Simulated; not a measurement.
## KCr₃O₈: computed property card

KCr₃O₈:
```yaml
crystal:
  lattice:
    - [4.30766, 2.70676, 0.00000]
    - [-4.30766, 2.70676, 0.00000]
    - [-0.55190, 0.00000, 7.60608]
  atoms:
    - { symbol: K, position: [0.00000, 0.00000, 0.00000] }
    - { symbol: Cr, position: [0.00000, 0.00000, 0.50000] }
    - { symbol: Cr, position: [0.36802, 0.63198, 0.70459] }
    - { symbol: Cr, position: [0.63198, 0.36802, 0.29541] }
    - { symbol: O, position: [0.21680, 0.78320, 0.55989] }
    - { symbol: O, position: [0.78320, 0.21680, 0.44011] }
    - { symbol: O, position: [0.68487, 0.31513, 0.09859] }
    - { symbol: O, position: [0.31513, 0.68487, 0.90141] }
    - { symbol: O, position: [0.77912, 0.72916, 0.32266] }
    - { symbol: O, position: [0.22088, 0.27084, 0.67734] }
    - { symbol: O, position: [0.72916, 0.77912, 0.67734] }
    - { symbol: O, position: [0.27084, 0.22088, 0.32266] }
```
The run is spin-polarised; directions of the spins, atom by atom: 0 ↓ 0 0 0 0 0 0 0 0 0 0.

Space group C2/m (No. 12); conventional cell a = 8.6153 Å, b = 5.4135 Å, c = 7.6261 Å, α = γ = 90.00°, β = 94.15°.

Method: the unnamed program at the PBEsol level (PAW). Geometry: relaxed at this level of theory. Other levels are named where they apply.

**Cell and energy**

```yaml
volume_per_atom: 14.78 Å³
density: 3.02 g/cm³
Formation energy from the elements (no fitted shifts): -1.90 eV/atom
```

**Electronic structure**

```yaml
band_gap: 0.29 eV (indirect)
valence_band_maximum: at L2 (k = 0.000, 0.500, 0.500 in fractions of the reciprocal vectors)
conduction_band_minimum: at Γ
smallest_direct_gap_on_the_standard_path: 0.53 eV
electron_effective_mass: 0.61, 0.99, 4.4 mₑ (principal values)
```

**Magnetism**

```yaml
magnetic_order: ferromagnetic
net_moment: 0.25 μB per atom
```

**Mechanics**

```yaml
Bulk modulus (Birch–Murnaghan fit): 25.1 GPa
Pressure derivative B′: 4.8
mechanical_stability: stable (all eigenvalues of C positive)
hill_bulk_and_shear_moduli: 32.4 and 20.1 GPa
Young's modulus: 50.0 GPa
Poisson's ratio: 0.24
debye_temperature_from_the_elastic_constants: 347 K
```

**Dielectric response**

```yaml
Electronic dielectric constant ε∞ (DFPT): 8.10 (xx), 6.91 (yy), 3.81 (zz)
Static dielectric constant ε0 (ions relaxed, cell fixed): 12.3 (xx), 13.2 (yy), 6.13 (zz)
Born charges (a third of the trace): K +1.38, Cr +3.09 to +3.88, O -1.95 to -1.02 e
```

**Phonons**

```yaml
Highest zone-centre frequency (without LO–TO term): 1009 cm⁻¹
zone_centre_stability: no imaginary mode at Γ
```

The first step of the workflow began from a Materials Project structure, measured or hypothetical; the Crystallography Open Database files this formula in space group No. 12, but the cells were not matched. Whether it is the stable phase at ambient conditions was not checked. The cell was relaxed with PBEsol under the symmetry of its start. Magnetic state: ferromagnetic, not a proven ground state. The cell holds only one Cr with a large moment, and the 2 collinear starts compared gave the same state with all spins flipped, so antiferromagnetic order between such Cr atoms, which needs a larger cell, was not tried. No Hubbard U is applied. The references are the lowest solids computed at this level, not always the standard phases (solids in place of the gases).

Potentials: the earlier of the program's two PAW sets. The files were generated under PBE; for other functionals the program regenerates the frozen cores, and for LDA and PBEsol the local potential too.
